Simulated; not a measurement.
Relaxed Nb2InC (space group P6_3/mmc):

```
Nb2InC
1.0
    3.14047     0.00000     0.00000
   -1.57024     2.71973     0.00000
    0.00000     0.00000    14.20404
Nb In C
4 2 2
Direct
  0.66667   0.33333   0.91699
  0.33333   0.66667   0.08301
  0.33333   0.66667   0.41699
  0.66667   0.33333   0.58301
  0.66667   0.33333   0.25000
  0.33333   0.66667   0.75000
  0.00000   0.00000   0.00000
  0.00000   0.00000   0.50000
```

The atoms are displaced by Q × the pattern below (from a DFPT mode at Γ, largest move 1; Q in Å), at fixed cell.

```
atom      x      y       z
----  -----  -----  ------
Nb1   0.000  0.000  -1.000
Nb2   0.000  0.000   1.000
Nb3   0.000  0.000   1.000
Nb4   0.000  0.000  -1.000
In5   0.000  0.000  -0.377
In6   0.000  0.000   0.377
```

Atoms not listed stay in place.

Computed with LDA (plane waves to 420 eV, PAW, scalar-relativistic). k mesh 17×17×4 (Γ-centred), Fermi-Dirac smearing 0.05 eV. With partly filled bands, energies and forces of such displacements shift with the k mesh and the smearing. Nb2InC is run without spin polarisation. Nb2InC was relaxed with its symmetry unable to fall. This structure of Nb2InC comes from the Materials Project and wasn't matched to a measured cell, so whether it has been observed is unchecked.

At one point of the scan the forces (eV/Å) are:

| atom | Fx | Fy | Fz |
|---|---|---|---|
| Nb1 | 0.000 | 0.000 | -2.719 |
| Nb2 | 0.000 | 0.000 | 2.719 |
| Nb3 | 0.000 | 0.000 | 2.429 |
| Nb4 | 0.000 | 0.000 | -2.429 |
| In5 | 0.000 | 0.000 | -1.217 |
| In6 | 0.000 | 0.000 | 1.217 |
| C7 | 0.000 | 0.000 | 0.000 |
| C8 | 0.000 | 0.000 | 0.000 |

Question: Which point is it?
A) Q = -0.280 Å
B) Q = -0.093 Å
C) Q = -0.233 Å
D) Q = -0.047 Å

Answer: B, Q = -0.093 Å

(For displaced atoms, the force is minus the slope of the energy, and its curvature is a force constant, which sets phonon frequencies.)
